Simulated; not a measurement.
**Single run: Cu2SnHgS4**

Input:

```yaml
crystal:
  lattice:
    - [-2.80099711, 2.80099711, 5.45159838]
    - [2.80099711, -2.80099711, 5.45159838]
    - [2.80099711, 2.80099711, -5.45159838]
  atoms:
    - { symbol: Hg, position: [0.0, 0.0, 0.0] }
    - { symbol: Sn, position: [0.5, 0.5, 0.0] }
    - { symbol: Cu, position: [0.25, 0.75, 0.5] }
    - { symbol: Cu, position: [0.75, 0.25, 0.5] }
    - { symbol: S, position: [0.60342, 0.60342, 0.4804] }
    - { symbol: S, position: [0.39658, 0.87698, 0.0] }
    - { symbol: S, position: [0.12302, 0.12302, 0.5196] }
    - { symbol: S, position: [0.87698, 0.39658, 0.0] }
kpoints:
  mp_grid: { grid: [5, 5, 5], shift: [0, 0, 0] }
magnetization:
  spin_polarized: true
scf:
  occupations: { method: fermi_dirac }
  algorithm: density_mixing
hamiltonian:
  pseudopotentials: { kind: paw }
  xc: r2scan
basis:
  ecutwfc: 500
  xc_grid: 2
output:
  forces: true
  stress: true
  eigenvalues: true
```

The command:

```bash
dft run input.yaml --threads 1 --pin off --max-ram 2560MiB --backend cpu --events-out ev --progress --plain --runs-dir out
```

Origin of the cell: a database entry, scaled a little.

The smearing width isn't typed, so it takes its default of 0.1 eV.

Output (shortened):

```
Pseudopotentials: kind: paw
Pseudopotential: Hg, paw, valence charge 20, recommended cutoff 500 eV (meta_gga), Hg.paw
Pseudopotential: Sn, paw, valence charge 14, recommended cutoff 500 eV (meta_gga), Sn.paw
Pseudopotential: Cu, paw, valence charge 19, recommended cutoff 500 eV (meta_gga), Cu.paw
Pseudopotential: S, paw, valence charge 6, recommended cutoff 500 eV (meta_gga), S.paw
Functional definition: r2SCAN
  exchange = r2scan_x(k0 = k0, k1 = k1, a1 = a1)
  correlation = r2scan_c
Crystal: 8 atoms, lattice volume = 171.084 Å³
Basis set: ecut = 500 eV, 4347 PW (Γ), exchange–correlation on 100×100×100 points (8 copies of the dense FFT grid, shifted against one another)
Bands: 58, of which v1, the nominal top of the filled ones, is band 48 counted from 1 (47 counted from 0)
[… 16 lines left out …]
Initial density: superposition of atomic densities (chi_scale 0.1, normalization cell, long waves kept (reshape's long-wave potential 0.01 eV rms))
Functional: x = r2scan, c = r2scan; τ floored in thin density (d = 2e-4 eV/Å³)
SCF iter   1: F=—  HF=-36755.367261 eV  Δρ=1.65e-2  dr2=2.14e0  dr2_τ=1.81e-2  dr2_m=0.00e0  M=0.000 μB ∫|m|=0.000 μB
SCF iter   2: F=—  HF=-36752.168999 eV  Δρ=5.01e-2  dr2=3.40e0  dr2_τ=2.29e-2  dr2_m=1.12e0  M=2.744 μB ∫|m|=2.767 μB
SCF iter   3: F=—  HF=-36754.920989 eV  Δρ=2.93e-2  dr2=9.69e-1  dr2_τ=1.73e-2  dr2_m=8.78e-1  M=0.020 μB ∫|m|=0.404 μB  defer=68
SCF iter   4: F=—  HF=-36755.046931 eV  Δρ=2.07e-2  dr2=5.54e-1  dr2_τ=4.72e-3  dr2_m=4.73e-1  M=0.016 μB ∫|m|=0.263 μB  defer=61
SCF iter   5: F=—  HF=-36755.352116 eV  Δρ=1.28e-2  dr2=6.49e-1  dr2_τ=9.58e-4  dr2_m=7.43e-4  M=0.000 μB ∫|m|=0.041 μB  defer=62
SCF iter   6: F=—  HF=-36755.238276 eV  Δρ=1.27e-3  dr2=1.10e-2  dr2_τ=6.67e-5  dr2_m=0.00e0  M=0.000 μB ∫|m|=0.000 μB  defer=9
SCF iter   7: F=—  HF=-36755.239596 eV  Δρ=1.13e-3  dr2=7.14e-3  dr2_τ=2.35e-5  dr2_m=0.00e0  M=0.000 μB ∫|m|=0.000 μB  defer=9
SCF iter   8: F=—  HF=-36755.243213 eV  Δρ=1.50e-3  dr2=1.15e-2  dr2_τ=1.95e-5  dr2_m=0.00e0  M=0.000 μB ∫|m|=0.000 μB  defer=10
SCF iter   9: F=—  HF=-36755.241442 eV  Δρ=2.14e-4  dr2=4.24e-4  dr2_τ=1.22e-6  dr2_m=0.00e0  M=0.000 μB ∫|m|=0.000 μB  defer=10
SCF iter  10: F=—  HF=-36755.241537 eV  Δρ=3.93e-5  dr2=7.84e-6  dr2_τ=1.12e-7  dr2_m=0.00e0  M=0.000 μB ∫|m|=0.000 μB  defer=9
SCF iter  11: F=—  HF=-36755.241512 eV  Δρ=3.50e-5  dr2=5.38e-6  dr2_τ=8.67e-9  dr2_m=0.00e0  M=0.000 μB ∫|m|=0.000 μB  defer=9
SCF iter  12: F=—  HF=-36755.241512 eV  Δρ=6.21e-6  dr2=1.59e-7  dr2_τ=1.58e-9  dr2_m=0.00e0  M=0.000 μB ∫|m|=0.000 μB  defer=9
SCF iter  13: F=-36755.241512 eV  HF=-36755.241512 eV  Δρ=2.81e-6  dr2=3.83e-8  dr2_τ=8.70e-11  dr2_m=0.00e0  M=0.000 μB ∫|m|=0.000 μB
SCF 1 converged in 13 iterations: F = -36755.241512 eV  dr2 = 3.83e-8
SCF converged after 13 iterations
Magnetization: 0.0000 μB (48.0000 up, 48.0000 down)
Absolute magnetization: 0.0000 μB (∫|ρ↑−ρ↓|)
Spin contamination: 0.0000 ħ² per cell (⟨S²⟩ above its minimum at these occupations)
Per-site moments (μB) at R_I (Å): [(0.0, 1.048469), (0.0, 0.997309), (0.0, 0.963230), (0.0, 0.963230), (0.0, 0.963230), (0.0, 0.963230), (0.0, 0.963230), (0.0, 0.963230)]
Free energy (F): -36755.241512 eV
Harris-Foulkes:  -36755.241512 eV  (|F-HF|=7.87e-9)
Internal energy: -36755.233594 eV  (E = F + TS)
E sigma→0 (E₀):  -36755.237553 eV
Entropy (-TS):   -0.007918 eV (-0.990 meV/atom)
Fermi energy:    8.678901 eV
--- Per-component energies (eV) ---
  E_band       = -1683.638943
  E_kinetic    = 1815.489974
  E_local      = -16270.626127  (includes V_loc(G=0)·N_el)
  E_nonlocal   = 967.348707
  E_hartree    = 7310.319641
  E_xc         = -1111.868588
  E_vxc        = -1013.413738  (∫ρ·V_xc dr)
  E_paw        = -19946.429172  (= ΣΔE_a)
  E_vpaw       = -1864.375335  (= ΣTr[D̂ρ^β])
  E_aug_tail   = 0.000684  (compensation charges beyond the density's cutoff)
  E_vtau       = 61.320714  (kinetic-family band-sum trace: ∫τ·v_τ [+ j·A + Jᵃ·Aᵃ] dr)
  E_ewald      = -9519.013822
  E_core_change = -0.454891  (= ΣΔE_core)
  E_smearing   = -0.007918  (= −TS)
  Σ components = -36755.241512   (vs F -36755.241512, Δ=0.00e0)
--- Forces (eV/Å), atoms counted from 1 ---
  atom   1  Hg    -0.000000    -0.000000    -0.000000
  atom   2  Sn     0.000000    -0.000000     0.000000
  atom   3  Cu     0.000000    -0.000000    -0.000000
  atom   4  Cu     0.000000    -0.000000     0.000000
  atom   5  S      0.023555     0.023555    -0.488559
  atom   6  S      0.023555    -0.023555     0.488559
  atom   7  S     -0.023555    -0.023555    -0.488559
  atom   8  S     -0.023555     0.023555     0.488559
  max |Σ_I F_I| component: 1.98e-16 eV/Å
--- Stress (GPa, compression-positive) ---
        0.079405       0.000000      -0.000000
        0.000000       0.079405       0.000000
       -0.000000       0.000000       0.678349
  P = ⅓ Tr σ = 0.2791 GPa (2.791 kbar)
```

Caveats: no moments, though an odd count or open d shells may carry them; no spin-orbit coupling, though heavy elements are present; spin is on but no moment was typed; the k mesh is coarse if the cell is a metal.

Time: 26 s on 1 thread of Intel(R) Xeon(R) 6975P-C (Granite Rapids) (shared host), peak memory 0.77 GiB, from the program's own first density.
